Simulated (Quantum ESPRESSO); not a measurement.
Field gradients of Hf from PBE PAW (JTH datasets; density from pw.x of a modified build of Quantum ESPRESSO, gradients reconstructed from it by a script), 20 Ha, k-mesh 9×9×13 through Γ:

```yaml
crystal:
  lattice:
    - [4.96233, 0.00000, 0.00000]
    - [-2.48117, 4.29750, 0.00000]
    - [0.00000, 0.00000, 3.08623]
  atoms:
    - { symbol: Hf, position: [0.66667, 0.33333, 0.50000] }
    - { symbol: Hf, position: [0.33333, 0.66667, 0.50000] }
    - { symbol: Hf, position: [0.00000, 0.00000, 0.00000] }
```
Geometry: a computed entry of the Materials Project; it was not checked against measured cells. It is Hf in P6/mmm; whether this form has been observed was not checked. Stability against distortions was not tested. The run has no spin polarisation.

Vzz is the sum of three terms, each taken along its main axis: the smooth valence density, the ions (nucleus and frozen core) with the augmentation charges of all other spheres, and the all-electron minus smooth density in the atom's own sphere. The split hangs on the datasets.  Cores are frozen. Hf had no test against all-electron runs. Spin–orbit coupling is left out, a limit on Hf. This crystal comes out metallic or nearly gapless here; its field gradients are sensitive to mesh and smearing.

```tsv
site	smooth valence density	ions and other spheres	own sphere	Vzz (a.u.)
Hf1 (atoms 1, 2)	0.037	-0.030	[?]	[?]
Hf2 (atom 3)	-0.033	0.021	[?]	[?]
```

### Question
Fill in the missing entries.

### Answer

- Hf1 (atoms 1, 2), own sphere: -0.891
- Hf1 (atoms 1, 2), Vzz (a.u.): -0.884
- Hf2 (atom 3), own sphere: -0.685
- Hf2 (atom 3), Vzz (a.u.): -0.697
